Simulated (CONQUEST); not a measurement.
Set-up for a self-consistent single point of TePb (Fm-3m, 8 atoms in the cell; from Materials Project mp-19717, changed as shown).

```
TePb
1.0
    6.41095     0.00000     0.00000
    0.00000     6.41095     0.00000
    0.00000     0.00000     6.41095
Te Pb
4 4
Cartesian
  0.00000   0.00000   0.00000
  0.00000   3.20548   3.20548
  3.20548   0.00000   3.20548
  3.20548   3.20548   0.00000
  3.20548   0.00000   0.00000
  3.20548   3.20548   3.20548
  0.00000   0.00000   3.20548
  0.00000   3.20548   0.00000
```

All values come from this method and carry its errors: CONQUEST 1.3 with PBE, numerical atomic orbitals double-zeta with polarisation (the shipped basis), PseudoDojo norm-conserving potentials made for PBE.

CONQUEST settings:

- basis = DZP
- Diag.MPMeshX, Y, Z = 4 4 4
- potentials = PseudoDojo norm-conserving PBE
- Grid.GridCutoff = 140 Ha
- DM.SolutionMethod = diagon
- Diag.kT = 0.001837 Ha
- Diag.GammaCentred = true
- minE.SCTolerance = 1.0e-06
- SC.MaxIters = 100
- SC.LinearMixingFactor = 0.3
- SC.KerkerPreCondition = true
- SC.KerkerFactor = 0.1 1/bohr
- AtomMove.TypeOfRun = static

### Question
Estimate, at this level of theory: gap on the k-point mesh and pressure.

### Answer
The run gave:

```
Item                        Value
-----------------------  --------
Gap on the k-point mesh   0.76 eV
Pressure                 3.64 GPa
```

The gap is read on the k-point mesh of the run and can differ from the gap over the whole zone at this level.

For comparison: a first run was changed to give this one (lattice scaled by 0.98), and from it to this one the free energy goes up by 26.4 meV/atom, the pressure goes from 0.62 to 3.64 GPa and the gap on the mesh goes from 0.876 to 0.760 eV.

Spin-orbit coupling is left out, which matters for bands and gaps with elements this heavy. The program uses no crystal symmetry, so grid and mesh can part values that symmetry would make equal. The atom-centred basis is finite, which shifts total energies, pressures and gaps against plane waves. The structure comes from a collection of computed structures, made at another level of theory; the collection holds predicted forms beside known ones.

Cost on one core: roughly 70 core-seconds.
